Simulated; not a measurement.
Formation energies at 0 K from plane-wave PAW r²SCAN, against the elements in the same set-up, with no fitted corrections:

```
phase                              ΔH_f (eV/atom)
---------------------------------  --------------
Hf2N, anti-rutile                          -1.343
HfN, rock salt                             -1.871
Hf3N4, Pnma (Pearson symbol oP28)          -1.863
```

### Question
Is Hf3N2, R-3m (Hf on 6c, Hf on 3a, N on 6c) stable against these phases and the elements? Estimate its formation energy too.

### Answer
Its ΔH_f is -1.601 eV/atom. The lowest competing mixture is 0.60 Hf2N + 0.40 HfN (fractions of atoms) at -1.554 eV/atom, so it lies 47 meV/atom below it and is stable within this set. The full set behind this holds at least three quarters of the ordered compounds of these elements in the selection from the Crystallography Open Database that was checked; others could change the result.

Standing as an ambient phase not checked: Hf3N2, R-3m (Hf on 6c, Hf on 3a, N on 6c); Hf2N, anti-rutile; Hf3N4, Pnma (Pearson symbol oP28). All cells were relaxed under the symmetry of their starts (and spin orders); stability against distortions was not tested throughout. Rows with no word on spin ran without spin polarisation. Spin–orbit coupling is left out wherever it is not named.

Potentials: the later of the program's two PAW sets.

Formation energies count from the lowest solids of the elements computed at the same level, not from gases.
